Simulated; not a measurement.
According to the unnamed program at the PBE level (PAW), HfO2 in the fluorite structure (Fm-3m) relaxes to a = 5.098 Å. Hf has 8 nearest neighbours from 2.21 Å (cubic); O has 4 nearest neighbours from 2.21 Å (tetrahedral). Its formation energy from the elements is -3.35 eV/atom, with no fitted shifts.

The Kohn–Sham gap is 3.75 eV (direct). The valence maximum lies at X and the conduction minimum at X (3 equivalent valleys). The electron mass is 0.74, 0.74, 1.2 mₑ (principal values). The hole mass is 0.29, 3.1, 3.1 mₑ (principal values).

An equation-of-state fit gives a bulk modulus of 246 GPa.

This is a known high-temperature phase of the composition, computed here at zero pressure and temperature. The cell was relaxed with PBE under the symmetry of its start; its stability against distortions is not shown here. No spin polarisation was allowed. The references are the lowest solids computed at this level, not always the standard phases (solids in place of the gases). Scalar-relativistic: spin–orbit coupling is off unless named, which matters more the heavier the elements.

Potentials: the later of the program's two PAW sets.
